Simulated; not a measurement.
KI (rock salt, Fm-3m) at seven volumes, the unnamed program at the PBEsol level (PAW), scaled uniformly. One row is withheld.

```csv
V (Å³/atom),P (GPa),gap on the k-mesh (eV)
39.123,1.46,4.10
40.413,0.88,4.02
41.703,0.40,3.94
42.993,0.00,3.87
44.282,-0.33,3.81
45.572,?,?
46.862,-0.85,3.70
```

**Question.** Fit the shown pressures and predict the withheld one.

**Answer.** P = (3/2)B₀(x^(7/2) − x^(5/2))[1 + (3/4)(B′ − 4)(x − 1)] with x = (V₀/V)^(2/3). Least squares on the six rows gives V₀ = 42.995 Å³/atom, B₀ = 12.2 GPa, B′ = 4.99. At V = 45.572, x = 0.9619 and P = -0.61 GPa. The run itself gave -0.61 GPa.

**Question.** Do the same for the gap.

**Answer.** A parabola in y = ln(V/V₀) gives E_g = 3.87 + (-2.2)y + (2)y² eV; at y = 0.0582 that is 3.75 eV. The run gave 3.75 eV.

The cell was relaxed with PBEsol under the symmetry of its start. Spin–orbit coupling is left out wherever it is not named.

Potentials: the later of the program's two PAW sets.
